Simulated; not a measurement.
Sb2Se3 — 121Sb nuclear quadrupole resonance

Cell: a Materials Project structure (computed, not necessarily an observed phase), atoms as given.

```yaml
crystal:
  lattice:
    - [12.82303, 0.00000, 0.00000]
    - [0.00000, 3.80836, 0.00000]
    - [0.00000, 0.00000, 15.05570]
  atoms:
    - { symbol: Sb, position: [0.51489, 0.25000, 0.23859] }
    - { symbol: Sb, position: [0.01489, 0.25000, 0.26141] }
    - { symbol: Sb, position: [0.48512, 0.75000, 0.76141] }
    - { symbol: Sb, position: [0.98511, 0.75000, 0.73859] }
    - { symbol: Sb, position: [0.18713, 0.25000, 0.05727] }
    - { symbol: Sb, position: [0.81287, 0.75000, 0.94273] }
    - { symbol: Sb, position: [0.31287, 0.75000, 0.55727] }
    - { symbol: Sb, position: [0.68713, 0.25000, 0.44273] }
    - { symbol: Se, position: [0.67894, 0.25000, 0.98263] }
    - { symbol: Se, position: [0.71215, 0.25000, 0.26997] }
    - { symbol: Se, position: [0.28785, 0.75000, 0.73003] }
    - { symbol: Se, position: [0.32106, 0.75000, 0.01737] }
    - { symbol: Se, position: [0.21215, 0.25000, 0.23003] }
    - { symbol: Se, position: [0.78785, 0.75000, 0.76997] }
    - { symbol: Se, position: [0.53970, 0.25000, 0.64828] }
    - { symbol: Se, position: [0.82106, 0.75000, 0.48263] }
    - { symbol: Se, position: [0.03970, 0.25000, 0.85172] }
    - { symbol: Se, position: [0.17894, 0.25000, 0.51737] }
    - { symbol: Se, position: [0.96030, 0.75000, 0.14828] }
    - { symbol: Se, position: [0.46030, 0.75000, 0.35172] }
```

Atoms are numbered from 1 in the order listed; like atoms form one site, named after its first atom.

Level of theory: DFT, PBE, plane waves and PAW, scalar-relativistic, 420 eV cutoff, Γ-centred 3×7×2 k-points, Fermi–Dirac smearing 0.02 eV.

121Sb: I = 5/2, Q = -543.0 mb (year-2017 value). Static lattice, zero field.

Sites with a gradient: Sb1 (atoms 1, 2, 3, 4; 3 Se at 2.57–2.65 Å); Sb5 (atoms 5, 6, 7, 8; 3 Se at 2.62–2.63 Å).

(1) The simulated spectrum has lines at 37.5, 44.8, 74.6, 86.6 MHz. Sort them into the sets that belong together, and say which site each set most likely comes from.

Answers

(1) For I = 5/2 and η = 0 the lines are 3|C_Q|/20 and twice that; η pulls their ratio below 2. Sb1: 44.8, 86.6 MHz (|C_Q| = 290 MHz, η = 0.16). Sb5: 37.5, 74.6 MHz (|C_Q| = 249 MHz, η = 0.07).

The sites follow from the calculation. At Sb5 and Sb1 V_zz stands upright on the plane through its three neighbours (within 11°) in each case. Like point charges on the first shell alone (each adding as 1/d³) would put Sb5 above Sb1: the covalent part of each bond and the atoms beyond the first shell count as well.

Without spin–orbit coupling (the program notes it for Sb) the gradients can shift by some per cent, and by up to a factor of two, as the program warns. With these PAW files V_zz is typically within 2 to 3 % of all-electron values, but misses above 10 % occur on Sb.

Hardware: 2 threads of Arm Neoverse N1 (aarch64; 36 cores open to the job, memory cap 5.0 GiB, no GPU), a shared host with a load of 0.9 a core. Wall time 4.2 min, CPU time 8.4 min, peak memory 2.4 GiB.
